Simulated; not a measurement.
Energy ranking of CaCoB₂ structures

Theory: DFT PBE, scalar-relativistic, plane waves, PAW. Settings: cutoff 420 eV, Γ-centred meshes spaced at most about 0.3 Å⁻¹, and about 0.25 Å⁻¹ or finer for metals (2π included), Gaussian smearing. Spin is collinear in cells that carry moments; the others ran without spin or lost their moments.

The zero of energy is the elements' standard structures at the same level; no fitted shifts are applied.

These are static total energies at zero pressure. Only the structures computed here compete, so a lower one can exist. Another magnetic order may lie lower.

Invented guesses were relaxed alike, and ends that match in structure, energy and magnetic state were merged. ΔE counts from the first row. Coordination counts B atoms around Ca and Co (those within 1.25 times the shortest such distance or 1.15 times the sum of covalent radii, 1.27 where that leaves under three; a plus sign parts nearer from farther groups; the shortest distance is added where it exceeds 1.18 times the sum of covalent radii). The ends were matched against large subsets of the Crystallography Open Database and the Materials Project, so a missing match doesn't prove that a structure is unreported.

```
#           reached from  type and space group  atoms  Å³/atom             coordination  ΔE (meV/atom)  gap on mesh (eV)           moments  in databases
1            random cell      P6/mmm (No. 191)      4     13.6   Ca 12 from 3.3 Å, Co 6              0              0.00              none      no match
2   SbTePd2 type (P-6m2)       P-6m2 (No. 187)      4     12.9               Ca 6, Co 6             12              0.00              none      no match
3  FeNiPt2 type (P4/mmm)      P4/mmm (No. 123)      4     11.5               Ca 8, Co 8            167              0.00  parallel, 0.8 μB      no match
4            random cell         Cmmm (No. 65)      4     19.2  Ca 6, Co 4+8 from 3.4 Å            837              0.00  parallel, 2.0 μB      no match
```

The lowest: Space group P6/mmm (No. 191), hexagonal, a = 3.465 Å, c = 5.230 Å. Ca is surrounded by 2 Co at 2.62 Å; Co has 6 B at 2.00 Å and 2 Ca at 2.62 Å; around B lie 3 B at 2.00 Å and 3 Co at 2.00 Å. Its energy over the elements is +0.07 eV/atom. A positive value: parting into the elements would lower its energy. An observed structure of this formula, if there is one, may be missing.

```
CELL_PARAMETERS angstrom
3.46531 0.00000 0.00000
-1.73266 3.00105 0.00000
0.00000 0.00000 5.23008
ATOMIC_POSITIONS crystal
Ca 0.00000 0.00000 0.00000
Co 0.00000 0.00000 0.50000
B 0.33333 0.66667 0.50000
B 0.66667 0.33333 0.50000
```

The second: Space group P-6m2 (No. 187), hexagonal, a = 3.323 Å, c = 5.378 Å. Around Ca lie 6 B at 2.67 Å, 6 Co at 3.30 Å and 6 Ca at 3.32 Å; around Co lie 6 B at 2.09 Å, 6 Ca at 3.30 Å and 6 Co at 3.32 Å; around B lie 1 B at 1.66 Å, 3 Co at 2.09 Å and 3 Ca at 2.67 Å. Counting B atoms around Ca and Co, the first has Ca 12 from 3.3 Å, Co 6 and the second has Ca 6, Co 6. The second holds B–B pairs (shortest 1.66 Å); in the first the shortest B–B distance is 2.00 Å, near bonding range too. Shaken at random and relaxed again, row 2 came back. Cells without such a test can be saddle points.

```cif
data_structure
_symmetry_space_group_name_H-M 'P-6m2'
_symmetry_Int_Tables_number 187
_cell_length_a 3.3227
_cell_length_b 3.3227
_cell_length_c 5.3782
_cell_angle_alpha 90.000
_cell_angle_beta 90.000
_cell_angle_gamma 120.000
_cell_volume 51.42
loop_
_atom_site_label
_atom_site_type_symbol
_atom_site_symmetry_multiplicity
_atom_site_Wyckoff_symbol
_atom_site_fract_x
_atom_site_fract_y
_atom_site_fract_z
_atom_site_occupancy
Ca1 Ca 1 e 0.66667 0.33333 0.00000 1
Co1 Co 1 b 0.00000 0.00000 0.50000 1
B1 B 2 h 0.33333 0.66667 0.34609 1
```

Some types were kept out of the candidates beforehand, so the set may lack a known form.
